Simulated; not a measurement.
LiNbO3:
```xyz
10
Lattice="2.5729 1.4854 4.6191 -2.5729 1.4854 4.6191 0.0000 -2.9709 4.6191" Properties=species:S:1:pos:R:3 pbc="T T T"
Li     0.0000     0.0000     4.9434
Li     0.0000     0.0000     8.9139
Nb     0.0000     0.0000     1.9969
Nb     0.0000     0.0000    11.8603
O     -0.8752    -1.6823     8.0218
O      0.8752     1.6823     5.8355
O     -1.0193     1.5991     8.0218
O      1.0193    -1.5991     5.8355
O      1.8945     0.0832     8.0218
O     -1.8945    -0.0832     5.8355
```

x, y and z are the axes in which the lattice vectors are written.

**Question.** Give the high-frequency dielectric tensor and the Born effective charge tensors of the independent atoms from DFPT, LDA in a plane-wave PAW code.

**Answer.** 
ε∞:
```
5.15  0.00  0.00
0.00  5.15  0.00
0.00  0.00  3.45
```
Z* of atom 1 (Li), rows: field, columns: displacement, in e:
```
 1.24  -0.01   0.00
 0.01   1.24   0.00
 0.00   0.00   1.50
```
Z* of atom 3 (Nb), rows: field, columns: displacement, in e:
```
 6.73  -0.16   0.00
 0.16   6.73   0.00
 0.00   0.00   3.10
```
Z* of atom 5 (O), rows: field, columns: displacement, in e:
```
-3.56   1.01  -0.19
 0.90  -1.75  -0.30
-0.30  -0.30  -1.53
```

Space group R-3. The workflow started from a Materials Project entry (that database holds measured and hypothetical structures alike); the Crystallography Open Database files this formula in space group No. 148, but the cells were not matched. It is not the phase usual at ambient conditions (space group No. 161). The LDA relaxation kept the symmetry of its start; phonons on a q-mesh show no instability. The run is not spin-polarised. Scalar-relativistic: spin–orbit coupling is off unless named, which matters more the heavier the elements.

Potentials: the later of the program's two PAW sets.
